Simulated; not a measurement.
Values for one crystal, relaxed and computed with plane-wave PAW PBEsol; other levels are named.

```yaml
volume_per_atom: 10.56 Å³
band_gap: 1.04 eV (indirect)
Poisson's ratio: 0.21
conduction_band_minimum: at M (3 equivalent valleys)
Elastic constants (relaxed ions, GPa): C11 = 329, C12 = 59.7, C13 = 8.7, C33 = 178, C44 = 33.7
Bulk modulus (Birch–Murnaghan fit): 97.3 GPa
Pressure derivative B′: 3.9
```

Task: Pick the material that matches.
(A) SiBCN, R3m (B on 3a, N on 3a, Si on 3a, C on 3a)
(B) LiSiN, P6_3mc (Li on 2b, Si on 2a, N on 2b)
(C) SiC, 4H polytype
(D) LuAlN2, P3m1 (Lu on 1b, N on 1b, Al on 1c, N on 1c)

Result: B, LiSiN, P6_3mc (Li on 2b, Si on 2a, N on 2b)

The start of the workflow was typed in or built on a structure type; neither database checked (COD, Materials Project) lists it. Its standing as an ambient phase is unchecked. The PBEsol relaxation kept the symmetry of its start; its stability against distortions is not shown here.

Potentials: the earlier of the program's two PAW sets. The files were generated under PBE; for other functionals the program regenerates the frozen cores, and for LDA and PBEsol the local potential too.
